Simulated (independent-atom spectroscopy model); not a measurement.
**Neutron scattering length density of YbBi₂**

Material: YbBi₂, density 10.534 g/cm³ (from a DFT-relaxed cell). Computed from tabulated neutron scattering lengths and cross sections; absorption goes as the wavelength, and magnetic scattering is left out.

Input settings:

```yaml
task: "neutron"
elements: ["Yb", "Bi"]
counts: [1, 2]
density: 10.534   # g/cm^3
wavelength: 1.798   # A
hydrogen: "none present"
```

Wavelength 1.798 Å.

* Scattering length density: 3.16 × 10⁻⁶ Å⁻²
* Critical q: 0.0126 Å⁻¹
* Absorption coefficient: 0.374 cm⁻¹
* Incoherent coefficient: 0.0431 cm⁻¹
* N × coherent cross section (no crystal structure): 0.405 cm⁻¹
* 1/e length, absorption and incoherent: 24.0 mm
* X-ray scattering length density at Cu Kα (rₑNΣf₁, Henke): 66.9 × 10⁻⁶ Å⁻²
